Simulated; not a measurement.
NiAgO$_{2}$:
```yaml
crystal:
  lattice:
    - [5.06433, 0.00000, 0.00000]
    - [-2.53217, 4.38584, 0.00000]
    - [0.00000, 0.00000, 12.22765]
  atoms:
    - { symbol: Ni, position: [0.66667, 0.33333, 0.75000] }
    - { symbol: Ni, position: [0.66667, 0.33333, 0.25000] }
    - { symbol: Ag, position: [0.00000, 0.33552, 0.00000] }
    - { symbol: Ag, position: [0.00000, 0.66448, 0.50000] }
    - { symbol: O, position: [0.98457, 0.65770, 0.67000] }
    - { symbol: O, position: [0.98457, 0.32686, 0.83000] }
    - { symbol: O, position: [0.01543, 0.34230, 0.17000] }
    - { symbol: O, position: [0.01543, 0.67314, 0.33000] }
    - { symbol: Ni, position: [0.00000, 0.00000, 0.75000] }
    - { symbol: Ni, position: [0.00000, 0.00000, 0.25000] }
    - { symbol: Ag, position: [0.33552, 0.00000, 0.00000] }
    - { symbol: Ag, position: [0.33552, 0.33552, 0.50000] }
    - { symbol: O, position: [0.34230, 0.32686, 0.67000] }
    - { symbol: O, position: [0.34230, 0.01543, 0.83000] }
    - { symbol: O, position: [0.32686, 0.98457, 0.17000] }
    - { symbol: O, position: [0.32686, 0.34230, 0.33000] }
    - { symbol: Ni, position: [0.33333, 0.66667, 0.75000] }
    - { symbol: Ni, position: [0.33333, 0.66667, 0.25000] }
    - { symbol: Ag, position: [0.66448, 0.66448, 0.00000] }
    - { symbol: Ag, position: [0.66448, 0.00000, 0.50000] }
    - { symbol: O, position: [0.67314, 0.01543, 0.67000] }
    - { symbol: O, position: [0.67314, 0.65770, 0.83000] }
    - { symbol: O, position: [0.65770, 0.67314, 0.17000] }
    - { symbol: O, position: [0.65770, 0.98457, 0.33000] }
```
The run is spin-polarised; directions of the spins, atom by atom: ↑ ↑ 0 0 0 0 0 0 ↑ ↑ 0 0 0 0 0 0 ↑ ↑ 0 0 0 0 0 0.

Relaxed with r²SCAN. Special points in fractions of this cell's reciprocal vectors: Γ (0.000, 0.000, 0.000); M (0.500, 0.000, 0.000); K (0.333, 0.333, 0.000); A (0.000, 0.000, 0.500); L (0.500, 0.000, 0.500); H (0.333, 0.333, 0.500).

Problem. List the band energies nearest the Fermi level at these points for the unnamed program at the r²SCAN level (PAW).

Solution. In eV from the Fermi level; about four levels below and three above (degenerate sets whole), none deeper than 8.9 eV; points with the same levels are listed once.

| k | below | above |
|---|---|---|
| Γ ↑ | -0.23 -0.23 -0.21 -0.21 | 0.12 0.12 0.12 0.12 |
| M ↑ | -0.43 -0.21 -0.17 -0.12 | 0.21 0.43 0.58 |
| K ↑ | -1.22 -0.44 -0.40 -0.40 | 0.21 0.21 0.56 |
| A ↑ | -0.51 -0.51 -0.18 -0.18 | 0.04 0.04 0.29 0.29 |
| L ↑ | -0.33 -0.33 -0.29 -0.29 | 0.09 0.09 0.48 0.48 |
| H ↑ | -0.79 -0.79 -0.70 -0.70 | 0.23 0.23 0.59 0.59 |
| Γ ↓ | -0.76 -0.76 -0.73 -0.73 | 1.28 1.28 1.28 1.28 |
| M ↓ | -1.01 -1.00 -0.92 -0.83 | 0.73 0.88 0.98 |
| K ↓ | -1.05 -1.05 -1.05 -0.98 -0.98 | 0.48 0.58 0.58 |
| A ↓ | -0.91 -0.91 -0.63 -0.63 | 1.18 1.18 1.38 1.38 |
| L ↓ | -0.97 -0.97 -0.89 -0.89 | 0.78 0.78 1.19 1.19 |
| H ↓ | -1.06 -1.06 -0.99 -0.99 | 0.66 0.66 0.78 0.78 |

Space group P6_322. The start of the workflow was typed in or built on a structure type; the Crystallography Open Database copy checked does not list it. COD files the formula under space group No. 166. Whether it is the stable phase at ambient conditions was not checked. The cell lies within 0.15 Å of space group P6_3/mmc, but the lower symmetry goes with a splitting of nickel into three kinds of site, with moments of about 0.4, 1.0 and 1.4 μB. Symmetry was held in the r²SCAN relaxation; whether a distortion lowers the energy is not shown. Spin order of the final state: ferromagnetic, chosen from 2 collinear starts compared on coarse meshes (ties went to the first, and starts can fall back to one state), not a proven ground state. Other orbital occupations within this spin state were not tried. No Hubbard U is applied. The compound may be a true metal, but semilocal functionals without U, or a wrong spin order, can also close a gap. Spin–orbit coupling is left out wherever it is not named.

Potentials: the later of the program's two PAW sets.
